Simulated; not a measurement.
The relaxed structure here is a generated cell of HfN: the first start was made by a random draw of sites in a space group, and the end was not matched to a known phase here, so it may be hypothetical. Known forms of HfN include space group No. 225.

One stationary structure of HfN. Computed with PBEsol (plane waves to 420 eV, PAW, scalar-relativistic).

```xyz
4
Lattice="3.4363 0.0000 0.0000 -1.7181 2.9759 0.0000 0.0000 0.0000 5.5293" Properties=species:S:1:pos:R:3 pbc="T T T"
Hf     0.0000     0.0000     4.2607
Hf     0.0000     0.0000     1.2686
N      1.7181     0.9920     0.0000
N      0.0000     1.9839     0.0000
```

Determine the symmetry and give the standard cell with its independent sites.

Space group P6/mmm (No. 191); a = 3.4363 Å, b = 3.4363 Å, c = 5.5293 Å, α = 90.00°, β = 90.00°, γ = 120.00°

| atom | site | symmetry | x | y | z |
|---|---|---|---|---|---|
| Hf | 2e | 6mm | 0.0000 | 0.0000 | 0.2294 |
| N | 2c | -6m2 | 0.3333 | 0.6667 | 0.0000 |

Give the shortest distances between elements (the closest pairs, up to four, under 3.6 Å).

N–N 1.98 Å; Hf–N 2.35 Å; Hf–Hf 2.54 Å.

```yaml
volume_per_atom: 14.14 Å³
band_gap: no gap (metallic)
Density of states at the Fermi level: about 0.65 states/eV/atom (0.05 eV Fermi–Dirac broadening, 16×16×9 k-mesh)
```

No spin polarisation in the result.

The run could not lower the symmetry of its start; a shaken copy of this end point relaxes with PBEsol to Fmm2 (No. 42), 0.92 eV/atom lower.
